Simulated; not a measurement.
VI2:
```
VI2
1.0
    4.09538     0.00000     0.00000
   -2.04769     3.54670     0.00000
    0.00000     0.00000     6.79647
V I
1 2
Cartesian
  0.00000   0.00000   0.00000
  2.04769   1.18223   5.20266
  0.00000   2.36447   1.59382
```
The run started spin-polarised and ended ferromagnetic.

Relaxed with r²SCAN+D4. Special points in fractions of this cell's reciprocal vectors: Γ (0.000, 0.000, 0.000); M (0.500, 0.000, 0.000); K (0.333, 0.333, 0.000); A (0.000, 0.000, 0.500); L (0.500, 0.000, 0.500); H (0.333, 0.333, 0.500).

Problem. List the band energies nearest the valence-band maximum at these points for r²SCAN+D4 in a plane-wave PAW code.

Solution. In eV from the valence-band maximum; about four levels below and three above (degenerate sets whole), none deeper than 8.9 eV; points with the same levels are listed once.

| k | below | above |
|---|---|---|
| Γ ↑ | -1.33 -0.58 -0.58 -0.46 | 2.36 2.36 3.93 |
| M ↑ | -2.70 -0.70 -0.25 -0.23 | 2.44 2.51 4.23 |
| K ↑ | -2.97 -2.97 -0.52 -0.16 -0.16 | 2.15 2.15 4.17 |
| A ↑ | -1.50 -1.50 -0.58 -0.58 -0.32 | 2.49 2.49 4.51 |
| L ↑ | -2.47 -0.78 -0.25 -0.23 | 2.33 2.71 3.85 |
| H ↑ | -2.51 -2.51 -0.51 -0.24 -0.24 | 2.45 2.45 5.51 |
| Γ ↓ | -2.55 -2.55 -1.41 -1.41 -1.35 | 2.86 2.86 3.19 |
| M ↓ | -3.18 -2.73 -2.67 -2.47 | 2.28 3.44 3.47 |
| K ↓ | -3.96 -3.96 -3.16 -2.87 -2.87 | 3.19 3.30 3.30 |
| A ↓ | -2.48 -2.48 -1.51 -1.51 | 2.87 2.87 3.23 |
| L ↓ | -2.64 -2.63 -2.56 -2.41 | 2.33 3.32 3.71 |
| H ↓ | -4.25 -3.49 -2.37 -2.37 | 3.39 3.56 3.56 |

Space group P-3m1 (CdI2 type). The workflow started from a Materials Project entry (that database holds measured and hypothetical structures alike); the Crystallography Open Database copy checked does not list it. Whether it is the stable phase at ambient conditions was not checked. The cell was relaxed with r²SCAN+D4 under the symmetry of its start; its stability against distortions is not shown here. Spin order of the final state: ferromagnetic, chosen from 5 collinear starts compared on coarse meshes (ties went to the first, and starts can fall back to one state), not a proven ground state. Other orbital occupations within this spin state were not tried. No Hubbard U is applied. Spin–orbit coupling is left out wherever it is not named.

Potentials: the later of the program's two PAW sets.
